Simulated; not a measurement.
Question: LaH$_{2}$ (fluorite, Fm-3m) is relaxed with PBE in a plane-wave PAW code. What lattice parameters of the conventional cell result?

Answer: a = 5.661 Å.

Question: Is it a metal or does it have a gap at this level?

Answer: No gap at this level.

The workflow started from an entry of the Crystallography Open Database (COD). Its standing as an ambient phase is unchecked. The PBE relaxation kept the symmetry of its start; its stability against distortions is not shown here. Spin–orbit coupling is left out wherever it is not named.

Potentials: the later of the program's two PAW sets.
